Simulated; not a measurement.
Start of a relaxation of TaBiO3:

```cif
data_structure
_symmetry_space_group_name_H-M 'P 1'
_symmetry_Int_Tables_number 1
_cell_length_a 6.1661
_cell_length_b 6.1661
_cell_length_c 7.5677
_cell_angle_alpha 90.000
_cell_angle_beta 90.000
_cell_angle_gamma 147.789
_cell_volume 153.37
loop_
_atom_site_label
_atom_site_type_symbol
_atom_site_fract_x
_atom_site_fract_y
_atom_site_fract_z
_atom_site_occupancy
Ta1 Ta 0.00000 0.00000 0.50000 1
Ta2 Ta 0.00000 0.00000 0.00000 1
Bi1 Bi 0.25022 0.74978 0.25000 1
Bi2 Bi 0.74978 0.25022 0.75000 1
O1 O 0.10828 0.89172 0.75000 1
O2 O 0.89172 0.10828 0.25000 1
O3 O 0.63891 0.36109 0.07779 1
O4 O 0.36109 0.63891 0.92221 1
O5 O 0.63891 0.36109 0.42221 1
O6 O 0.36109 0.63891 0.57779 1
```

All numbers below come from an electronic-structure code, DFT PBE, scalar-relativistic, plane waves, PAW. Cutoff 420 eV, Gaussian smearing, Γ-centred meshes. Cell and atoms relax first on a coarse mesh, the cell is then made exact in the group found at 0.06 to 0.08 Å, and last on a converged mesh; the steps can't lower the symmetry of their start. No spin polarisation.

A guess keeps its type if space group and coordination stay and the shape of the cell changes little (axis ratios within about 15 %, angles within 6°); the volume may change.

Task: Will the relaxed cell still be of the starting type?

Result: It doesn't keep its type. The symmetry stays Cmcm (No. 63). The volume per atom stays near 15.4 Å³. The shortest distance goes from 2.29 Å (Ta–O) to 2.00 Å (Ta–O). Counting neighbours within 15 % of an atom's shortest distance, the start has Bi 6, O 4/6, Ta 6 and the end Bi 3, O 2, Ta 6. In detail, at the end Ta is surrounded by 6 O at 2.00–2.02 Å and 2 Ta at 3.10 Å; around Bi lie 3 O at 2.52–2.63 Å; O on a site of symmetry m2m is surrounded by 2 Ta at 2.00 Å and 1 Bi at 2.63 Å; 1 more site not described.

```cif
data_structure
_symmetry_space_group_name_H-M 'Cmcm'
_symmetry_Int_Tables_number 63
_cell_length_a 3.1018
_cell_length_b 13.4733
_cell_length_c 7.3593
_cell_angle_alpha 90.000
_cell_angle_beta 90.000
_cell_angle_gamma 90.000
_cell_volume 307.55
loop_
_atom_site_label
_atom_site_type_symbol
_atom_site_symmetry_multiplicity
_atom_site_Wyckoff_symbol
_atom_site_fract_x
_atom_site_fract_y
_atom_site_fract_z
_atom_site_occupancy
Ta1 Ta 4 a 0.00000 0.00000 0.50000 1
Bi1 Bi 4 c 0.50000 0.24691 0.25000 1
O1 O 4 c 0.00000 0.05777 0.75000 1
O2 O 8 f 0.00000 0.41081 0.93348 1
```

Formation energies are uncorrected and refer to the elements' standard structures at the same level (O₂ as a molecule).

Task: At what energy does it end?

Result: −1.99 eV/atom.

The last run used a 10×10×4 mesh (in the run's order of axes) for its 10-atom cell and Gaussian smearing of 0.10 eV. These runs have no spin–orbit coupling, which can matter for Bi and Ta. A structure relaxed within its symmetry needn't be a true minimum. Another cell of the same search, in R-3, lies 41 meV/atom lower, so this cell isn't the stable form at this level.

In counts of neighbours, a slash parts the counts of unlike sites.

Run times: 6 of the runs behind this (inputs of 10 atoms; 1 unconverged or failed) lasted 75 s to 11 min of wall time each (median 2.3 min), on one thread of Arm Neoverse V2. For example: PBE single point (2 runs), 75 to 83 s each; PBE cell relaxation (3 runs), 2 to 11 min each. Launch command: `dft run input.yaml --threads 1 --pin off --max-ram 2560MiB --backend cpu --events-out ev --progress --plain --runs-dir out`. This isn't a like-for-like benchmark. The hosts were shared, and the program was a development build.
